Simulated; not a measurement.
ZrGe2:
Space group Cmcm (No. 63); a = 3.797 Å, b = 14.912 Å, c = 3.763 Å, α = 90.00°, β = 90.00°, γ = 90.00°

```tsv
atom	site	symmetry	x	y	z
Zr	4c	m2m	0.0000	0.1045	0.7500
Ge	4c	m2m	0.0000	0.5595	0.2500
Ge	4c	m2m	0.0000	0.2502	0.2500
```
(The calculation used a cell of 6 atoms; values per cell refer to that cell.)

Relaxed at zero pressure with plane-wave PAW PBEsol.

Q: The volume is lowered by 3 % and shape and atoms relax at that volume. What pressure results, and how do the axes share the change?

A: 3.9 GPa; a -0.9 %, b -1.3 %, c -0.8 %; the energy rises by 6 meV/atom.

Q: Give the new structure.

A: 
Space group Cmcm (No. 63); a = 3.7614 Å, b = 14.7203 Å, c = 3.7328 Å, α = β = γ = 90.00°

```
atom  site  symmetry       x       y       z
----  ----  --------  ------  ------  ------
Zr      4c       m2m  0.0000  0.1043  0.7500
Ge      4c       m2m  0.0000  0.5598  0.2500
Ge      4c       m2m  0.0000  0.2502  0.2500
```

The phase is kept; no other phase was compared at this pressure.

The first step of the workflow began from a Materials Project structure, measured or hypothetical; the Crystallography Open Database files this formula in space group No. 63, but the cells were not matched. Its standing as an ambient phase is unchecked. Symmetry was held in the PBEsol relaxation; whether a distortion lowers the energy is not shown. No spin polarisation was allowed.

Potentials: the later of the program's two PAW sets.
